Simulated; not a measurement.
Values for one crystal, relaxed and computed with DFT-r²SCAN with PAW potentials; other levels are named.

Volume per atom: 12.69 Å³
Electronic character: metallic (no gap)
Pressure derivative B′: 5.6
Formation energy from the elements (no fitted shifts): -0.28 eV/atom
Bulk modulus (Birch–Murnaghan fit): 181 GPa
Density of states at the Fermi level: 0.26 states/eV per atom (mean over ±0.08 eV)

**Question.** Which compound is it?
A. AlBW, Cmcm (W on 4c, Al on 4c, B on 4c)
B. BPd2, Pnnm (Pd on 4g, B on 2a)
C. NbB, Cmcm (Nb on 4c, B on 4c)
D. Zr2S, Pnnm (Pearson symbol oP36)

**Answer.** B, BPd2, Pnnm (Pd on 4g, B on 2a)

The workflow started from an entry of the Crystallography Open Database (COD). Whether it is the stable phase at ambient conditions was not checked. Symmetry was held in the r²SCAN relaxation; whether a distortion lowers the energy is not shown. No spin polarisation was allowed. The references are the lowest solids computed at this level, not always the standard phases. Scalar-relativistic: spin–orbit coupling is off unless named, which matters more the heavier the elements.

Potentials: the later of the program's two PAW sets.
